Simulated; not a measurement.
# RaS in the rocksalt structure

Method: HSE06, scalar-relativistic; no spin polarisation; PAW, 600 eV, Γ-centred 4×4×4 mesh, 0.05 eV Gaussian smearing; PAW files: the program's generated set soft_2.

```yaml
crystal:
  lattice:
    - [0.00000, 3.29993, 3.29993]
    - [3.29993, 0.00000, 3.29993]
    - [3.29993, 3.29993, 0.00000]
  atoms:
    - { symbol: Ra, position: [0.50000, 0.50000, 0.50000] }
    - { symbol: S, position: [0.00000, 0.00000, 0.00000] }
```

This is a trial structure made by placing the elements on a prototype's sites, so it needn't be the stable form.

The cell above was scaled in volume, its shape and atoms being fixed by the lattice's symmetry. Energies are counted from the cell above.

The volume is at zero pressure for this level.

| V (Å³/atom) | ΔE (meV/atom) | P (GPa) | gap on the mesh (eV) |
| --- | --- | --- | --- |
| 34.50 | 7.9 | 1.8 | 3.23 |
| 35.22 | 1.9 | 0.9 | 3.28 |
| 35.93 | 0.0 | 0.0 | 3.32 |
| 36.65 | 1.8 | -0.8 | 3.35 |
| 37.37 | 6.8 | -1.5 | 3.37 |

Problem. What do the points give for the equilibrium volume, the bulk modulus and its pressure derivative (third-order Birch–Murnaghan)?

Solution. V0 = 35.94 Å³/atom, B0 = 41 GPa, B0′ = 4.5.

B0·V0 = 40.7 GPa × 35.94 Å³ = 9.14 eV/atom sets the scale: near the minimum ΔE ≈ ½ B0 V0 x², with x = V/V0 − 1, and a pressure of 0.4 GPa squeezes the volume by about 1 %. At the ends of the curve: x = −4.0 % predicts 7.3 meV/atom and the run gives 7.9; x = +4.0 % predicts 7.3 meV/atom and the run gives 6.8. The lopsidedness is anharmonic: atoms resist being pushed together more than being pulled apart.

Spin–orbit coupling, which matters for such heavy elements, is left out. Pressures of hybrids are less tightly converged.

Run times: 5 of the runs behind this (HSE06 single point; inputs of 2 atoms) took 69 s to 8.3 min of wall time each (median 76 s), on 4 threads (processor not recorded). The program was a development build.
